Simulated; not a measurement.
A starting guess for Al:

```xyz
6
Lattice="0.0000 3.6717 3.6717 3.6717 0.0000 3.6717 3.6717 3.6717 0.0000" Properties=species:S:1:pos:R:3 pbc="T T T"
Al     5.5076     5.5076     5.5076
Al     3.6717     3.6717     3.6717
Al     2.7538     0.9179     2.7538
Al     0.9179     0.9179     0.9179
Al     0.9179     2.7538     2.7538
Al     2.7538     2.7538     0.9179
```

**Question.** What pressure does plane-wave PAW PBE find here?

**Answer.** 4.4 GPa.

**Question.** Cell and atoms are relaxed under the start's symmetry. What changes?

**Answer.** The volume grows by 6.0 % and the energy changes by -13 meV/atom; space group Fd-3m. Structure at the end of this first relaxation, on a coarse k-mesh:
```xyz
6
Lattice="0.0000 3.7443 3.7443 3.7443 0.0000 3.7443 3.7443 3.7443 0.0000" Properties=species:S:1:pos:R:3 pbc="T T T"
Al     5.6164     5.6164     5.6164
Al     3.7443     3.7443     3.7443
Al     2.8082     0.9361     2.8082
Al     0.9361     0.9361     0.9361
Al     0.9361     2.8082     2.8082
Al     2.8082     2.8082     0.9361
```

The start of the workflow was typed in or built on a structure type; neither database checked (COD, Materials Project) lists it. It is not the phase usual at ambient conditions (space group No. 225). The PBE relaxation kept the symmetry of its start; its stability against distortions is not shown here.

Potentials: the later of the program's two PAW sets.
